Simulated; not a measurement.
According to DFT-PBE with PAW potentials, GaNi3 in the Cu3Au type structure (Pm-3m) relaxes to a = 3.585 Å. Ga has 12 nearest neighbours from 2.53 Å (cuboctahedral); Ni has 12 nearest neighbours from 2.53 Å (cuboctahedral). Against the elements it lies at -285 meV/atom, with no fitted shifts.

Electronic character: metallic (no gap). The magnetic state found is ferromagnetic. The net moment is 0.20 μB per atom.

The first step of the workflow began from a Materials Project structure, measured or hypothetical; the Crystallography Open Database copy checked does not list it. Its standing as an ambient phase is unchecked. The cell was relaxed with PBE under the symmetry of its start; whether a distortion lowers the energy is not shown. Spin order of the final state: ferromagnetic, the only order run, not a proven ground state. The references are the lowest solids computed at this level, not always the standard phases. Scalar-relativistic: spin–orbit coupling is off unless named, which matters more the heavier the elements.

Potentials: the earlier of the program's two PAW sets.
